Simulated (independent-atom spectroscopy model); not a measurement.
**X-ray reflectivity of MoS₂ / SrTiO₃**

Simulated: specular X-ray reflectivity by Parratt recursion with Névot-Croce roughness and Henke factors; no beam divergence or background; θ is the grazing angle of incidence, not 2θ. Photon energy 10000 eV; layers from the top.

```
 layer  density (g/cm³)  thickness (nm)  roughness of its top (nm)
  MoS₂              4.7            2.58                       0.14
SrTiO₃             5.12       substrate                       0.86
```

(θ (°), log₁₀ R): (0.100, -0.01), (0.150, -0.02), (0.200, -0.04), (0.250, -0.17), (0.300, -1.09), (0.350, -1.54), (0.400, -1.87), (0.450, -2.14), (0.500, -2.37), (0.550, -2.57), (0.600, -2.74), (0.650, -2.90), (0.700, -3.04), (0.750, -3.16), (0.800, -3.28), (0.850, -3.38), (0.900, -3.48), (0.950, -3.57), (1.000, -3.66), (1.050, -3.75), (1.100, -3.83), (1.150, -3.91), (1.200, -3.98), (1.250, -4.06), (1.300, -4.13), (1.350, -4.20), (1.400, -4.27), (1.450, -4.34), (1.500, -4.40), (1.550, -4.47), (1.600, -4.53), (1.650, -4.59), (1.700, -4.64), (1.750, -4.70), (1.800, -4.76), (1.850, -4.81), (1.900, -4.86), (1.950, -4.91), (2.000, -4.96), (2.050, -5.01), (2.100, -5.06), (2.150, -5.10), (2.200, -5.15), (2.250, -5.19), (2.300, -5.24), (2.350, -5.28), (2.400, -5.32), (2.450, -5.37), (2.500, -5.41), (2.550, -5.45)

The reflectivity stays below one half from 0.3° on. Away from its ends the grid shows no minima deeper than 0.02 in log₁₀ R, and log₁₀ R is -5.5 at 2.55°.
